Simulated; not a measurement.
CaS:
Space group Fm-3m (No. 225); a = b = c = 5.6958 Å, α = β = γ = 90.00°

```csv
atom,site,symmetry,x,y,z
Ca,4a,m-3m,0.0000,0.0000,0.0000
S,4b,m-3m,0.5000,0.5000,0.5000
```
(The calculation used a cell of 2 atoms; values per cell refer to that cell.)

Relaxed with r²SCAN.

Decompose the optical modes at the zone centre into irreducible representations, and say which are infrared and Raman allowed.

Point group m-3m: Γ_opt = T1u. Infrared: T1u. Raman: none.

Assign frequencies (DFPT, DFT-r²SCAN with PAW potentials; without the LO–TO term).

T1u 229 cm⁻¹.

The r²SCAN relaxation kept the symmetry of its start; phonons on a q-mesh show no instability.

Potentials: the later of the program's two PAW sets.
